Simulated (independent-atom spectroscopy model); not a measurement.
Simulated for a thin specimen: atoms × partial cross section (first Born approximation, Dirac-Hartree-Slater continuum), single scattering, no white lines or giant resonances. Listed are K, p, d and f edges from 35 to 3200 eV; where a pair is split by more than 0.35 of the window only the lower edge is given, and overlap of windows is ignored. Conditions: 200 keV beam, collection semi-angle 50 mrad, window 100 eV.

Q: Which composition gives this spectrum?

| edge (eV) | relative intensity |
| --- | --- |
| 112 | 100.0 |
| 226 | 2.1 |
| 401 | 0.49 |
| 1735 | 0.15 |
| 2194 | 0.035 |

In this model the signal per atom, relative to the largest, is 1.00 for the peak at 112, 0.253 for the peak at 226.

A. TaBe₁₂
B. Ta₃Be₂
C. TaBe₂
D. Ta₂Be₁₇

A: A. Assignments: 112 Be K, 226 Ta N4,5, 401 Ta N3, 1735 Ta M5, 2194 Ta M3. Intensity over signal per atom gives Be 100.0/1.00 ≈ 100, Ta 2.1/0.253 ≈ 8.3, in the ratio 12 : 1.
